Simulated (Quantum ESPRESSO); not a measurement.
SiO$_{2}$, space group P2₁3 (No. 198):

```yaml
crystal:
  lattice:
    - [7.08175, 0.00000, 0.00000]
    - [0.00000, 7.08175, 0.00000]
    - [0.00000, 0.00000, 7.08175]
  atoms:
    - { symbol: Si, position: [0.97798, 0.52202, 0.47798] }
    - { symbol: Si, position: [0.52202, 0.47798, 0.97798] }
    - { symbol: Si, position: [0.47798, 0.97798, 0.52202] }
    - { symbol: Si, position: [0.02202, 0.02202, 0.02202] }
    - { symbol: Si, position: [0.71676, 0.78324, 0.21676] }
    - { symbol: Si, position: [0.78324, 0.21676, 0.71676] }
    - { symbol: Si, position: [0.21676, 0.71676, 0.78324] }
    - { symbol: Si, position: [0.28324, 0.28324, 0.28324] }
    - { symbol: O, position: [0.86084, 0.33646, 0.53936] }
    - { symbol: O, position: [0.63916, 0.66354, 0.03936] }
    - { symbol: O, position: [0.36084, 0.16354, 0.46064] }
    - { symbol: O, position: [0.13916, 0.83646, 0.96064] }
    - { symbol: O, position: [0.53936, 0.86084, 0.33646] }
    - { symbol: O, position: [0.03936, 0.63916, 0.66354] }
    - { symbol: O, position: [0.46064, 0.36084, 0.16354] }
    - { symbol: O, position: [0.96064, 0.13916, 0.83646] }
    - { symbol: O, position: [0.33646, 0.53936, 0.86084] }
    - { symbol: O, position: [0.66354, 0.03936, 0.63916] }
    - { symbol: O, position: [0.16354, 0.46064, 0.36084] }
    - { symbol: O, position: [0.83646, 0.96064, 0.13916] }
    - { symbol: O, position: [0.15244, 0.15244, 0.15244] }
    - { symbol: O, position: [0.34756, 0.84756, 0.65244] }
    - { symbol: O, position: [0.65244, 0.34756, 0.84756] }
    - { symbol: O, position: [0.84756, 0.65244, 0.34756] }
```
The geometry is a computed Materials Project entry, not a measured one. It is SiO2 in P2₁3; whether this form has been observed was not checked. Stability against distortions was not tested. Forces on the atoms reach 0.12 eV/Å at this level.

```csv
site,Wyckoff letter,site symmetry
Si1,a,3
Si2,a,3
O1,b,1
O2,a,3
```

Cores are frozen. Against all-electron runs on small test molecules, this scheme's |Vzz| missed by −6 % on Si, −2 to +6 % on O.

Where does symmetry force the field gradient to vanish or to be axial, and what does the PAW reconstruction of the field gradient on a scalar-relativistic PBE ground state (a modified build of Quantum ESPRESSO, JTH datasets) give?


```csv
site,by symmetry,Vzz (a.u.),η_Q
Si1,"axial, η = 0 (an axis of order 3 or more)",-0.027,0.00
Si2,"axial, η = 0 (an axis of order 3 or more)",0.058,0.00
O1,η is free,0.928,0.18
O2,"axial, η = 0 (an axis of order 3 or more)",1.017,0.00
```
